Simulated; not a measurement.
EuPb₃ (Cu3Au type, Pm-3m) at seven volumes, plane-wave PAW PBE, scaled uniformly. One row is withheld.

```
V (Å³/atom)  P (GPa)
-----------  -------
27.901          4.61
28.821          2.80
29.741          1.28
30.661          0.00
31.580         -1.08
32.500             ?
33.420         -2.75
```

Problem. Fit the shown pressures and predict the withheld one.

Solution. P = (3/2)B₀(x^(7/2) − x^(5/2))[1 + (3/4)(B′ − 4)(x − 1)] with x = (V₀/V)^(2/3). Least squares on the six rows gives V₀ = 30.660 Å³/atom, B₀ = 39.1 GPa, B′ = 4.72. At V = 32.500, x = 0.9619 and P = -1.99 GPa. The run itself gave -1.99 GPa.

The workflow started from an entry of the Crystallography Open Database (COD). Whether it is the stable phase at ambient conditions was not checked. Symmetry was held in the PBE relaxation, as lowered by the spin order; its stability against distortions is not shown here. Spin order of the final state: antiferromagnetic, chosen from 3 collinear starts compared on coarse meshes (ties went to the first, and starts can fall back to one state), not a proven ground state. The 4f shell is in the valence, and the state reached may lie above the lowest one. No Hubbard U is applied. Scalar-relativistic: spin–orbit coupling is off unless named, which matters more the heavier the elements.

Potentials: the later of the program's two PAW sets.
